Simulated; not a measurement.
SmB6:
```xyz
7
Lattice="4.1458 0.0000 0.0000 0.0000 4.1458 0.0000 0.0000 0.0000 4.1458" Properties=species:S:1:pos:R:3 pbc="T T T"
Sm     0.0000     0.0000     0.0000
B      0.8338     2.0729     2.0729
B      3.3120     2.0729     2.0729
B      2.0729     0.8338     2.0729
B      2.0729     3.3120     2.0729
B      2.0729     2.0729     0.8338
B      2.0729     2.0729     3.3120
```
The run started spin-polarised and ended ferromagnetic.

Relaxed with r²SCAN.

Tabulate the valence density and the electron localisation function along the shortest B–B contact (1.67 Å), r²SCAN (plane waves, PAW).



| distance from B (Å) | density (e/Å³) | ELF |
|---|---|---|
| 0.17 | 0.43 | 0.01 |
| 0.25 | 0.62 | 0.10 |
| 0.33 | 0.80 | 0.32 |
| 0.42 | 0.94 | 0.62 |
| 0.50 | 1.03 | 0.82 |
| 0.58 | 1.06 | 0.90 |
| 0.67 | 1.06 | 0.94 |
| 0.75 | 1.05 | 0.96 |
| 0.83 | 1.04 | 0.96 |
| 0.92 | 1.05 | 0.96 |
| 1.00 | 1.06 | 0.94 |
| 1.08 | 1.06 | 0.90 |
| 1.17 | 1.03 | 0.82 |
| 1.25 | 0.94 | 0.62 |
| 1.33 | 0.80 | 0.32 |
| 1.42 | 0.62 | 0.10 |
| 1.50 | 0.43 | 0.01 |

The density is the valence pseudo-density with augmentation charge, so density and ELF within about 1 Å of a nucleus are not all-electron values.

Space group Pm-3m. The workflow started from a Materials Project entry (that database holds measured and hypothetical structures alike); the Crystallography Open Database files this formula in space group No. 221, but the cells were not matched. Its standing as an ambient phase is unchecked. The r²SCAN relaxation kept the symmetry of its start; its stability against distortions is not shown here. Spin order of the final state: ferromagnetic, the only order run, not a proven ground state. The cell computed holds one magnetic atom, so no antiferromagnetic order was within reach. Caveat: open 4f shells can settle in a state that is not the lowest. Other orbital occupations within this spin state were not tried. No Hubbard U is applied. Scalar-relativistic: spin–orbit coupling is off unless named, which matters more the heavier the elements.

Potentials: the later of the program's two PAW sets.
